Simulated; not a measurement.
Values for one crystal, relaxed and computed with PBE (plane waves, PAW); other levels are named.

- Volume per atom: 12.62 Å³
- Band gap: 0.44 eV (indirect)
- Hole effective mass: 0.31, 0.93, 1.7 mₑ (principal values)
- Formation energy from the elements (no fitted shifts): -1.14 eV/atom
- Electron effective mass: 1.7, 1.7, 1.9 mₑ (principal values)
- Conduction-band minimum: at T
- Smallest direct gap on the standard path: 0.50 eV

Which of these materials gives this?
A. ZrO2, P2_1/c (Zr on 4e, O on 4e, O on 4e)
B. La2O3, La2O3 or Ni2Al3 type
C. FeBiO3, R-3 (Bi on 6c, Fe on 3a, Fe on 3b, O on 18f)
D. TiO2, anatase

C, FeBiO3, R-3 (Bi on 6c, Fe on 3a, Fe on 3b, O on 18f)

The start of the workflow was typed in or built on a structure type; neither database checked (COD, Materials Project) lists it. It is not the phase usual at ambient conditions (space group No. 161). The cell was relaxed with PBE under the symmetry of its start, as lowered by the spin order; whether a distortion lowers the energy is not shown. Spin order of the final state: antiferromagnetic, chosen from 3 collinear starts compared on coarse meshes (ties went to the first, and starts can fall back to one state), not a proven ground state. The volume moved by 16 % from the start of the relaxation. No Hubbard U is applied. The references are the lowest solids computed at this level, not always the standard phases (solids in place of the gases). Scalar-relativistic: spin–orbit coupling is off unless named, which matters more the heavier the elements.

Potentials: the earlier of the program's two PAW sets.
